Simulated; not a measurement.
A starting guess for I:

```
CELL_PARAMETERS angstrom
      3.63503    -2.39502     0.00000
      3.63503     2.39502     0.00000
      0.00000     0.00000     9.79344
ATOMIC_POSITIONS crystal
  I  0.85070 0.14930 0.88440
  I  0.35070 0.64930 0.61560
  I  0.14930 0.85070 0.11560
  I  0.64930 0.35070 0.38440
```

Q: What pressure and largest force component does plane-wave PAW PBEsol find here?

A: 0.1 GPa and 0.69 eV/Å.

Q: Cell and atoms are relaxed under the start's symmetry. What changes?

A: The volume shrinks by 6.9 % and the energy changes by -48 meV/atom; space group Cmce. Structure at the end of this first relaxation, on a coarse k-mesh:
```
CELL_PARAMETERS angstrom
      3.74644    -2.20059     0.00000
      3.74644     2.20059     0.00000
      0.00000     0.00000     9.63026
ATOMIC_POSITIONS crystal
  I  0.82774 0.17226 0.87724
  I  0.32774 0.67226 0.62276
  I  0.17226 0.82774 0.12276
  I  0.67226 0.32774 0.37724
```

The PBEsol relaxation kept the symmetry of its start. A crystal of weakly bound molecules computed without a dispersion correction: the cell and the soft elastic constants depend strongly on that. Scalar-relativistic: spin–orbit coupling is off unless named, which matters more the heavier the elements.

Potentials: the later of the program's two PAW sets.
